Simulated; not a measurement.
## LaYCl2O2: what a change of scf.occupations.width does

All numbers are calculated (PBE, no spin polarisation, no spin-orbit coupling; PAW set soft_2, 420 eV, k-mesh 6×6×4), not measured. These are the settings of the reference run.

Cell:

```xyz
6
Lattice="4.0223 0.0000 0.0000 0.0000 4.0223 0.0000 0.0000 0.0000 6.8961" Properties=species:S:1:pos:R:3 pbc="T T T"
Cl    0.0000    0.0000    4.3624
Cl    2.0112    2.0112    2.5732
Y     2.0112    2.0112    5.7731
La    0.0000    0.0000    1.2049
O     2.0112    0.0000    6.8305
O     0.0000    2.0112    6.8305
```

The reference run of this cell is solved again as a single point with these keys changed:

| key | reference run | changed run |
| --- | --- | --- |
| scf.occupations.width | 0.02 | 0.2 |

Problem. How does the changed run end?

Solution. 

| quantity | reference run | changed run |
| --- | --- | --- |
| energy, changed less reference (meV an atom) | 0 | 0.0 |
| pressure (GPa) | 0.0 | 0.0 |
| largest force (eV/Å) | 0.00 | 0.00 |
| gap on the mesh (eV) | 4.17 | 4.17 |

The results hardly move, so this setting matters little here. It took 7 iterations from the trained starting density.

Caveats: a single point, atoms not relaxed again; semilocal functionals make gaps too small and can close them.

Run times: of two timed runs behind this (inputs of 6 atoms), the shorter took 1.3 s of wall time and the longer 9.8 s, on 8 threads of Arm Neoverse V2. Of these: PBE cell relaxation, 9.8 s. Launch command: `dft run input.yaml --threads 8 --pin off --max-ram 14336MiB --backend cpu --events-out ev --progress --plain --runs-dir out`. The hosts were shared, and the program was a development build.
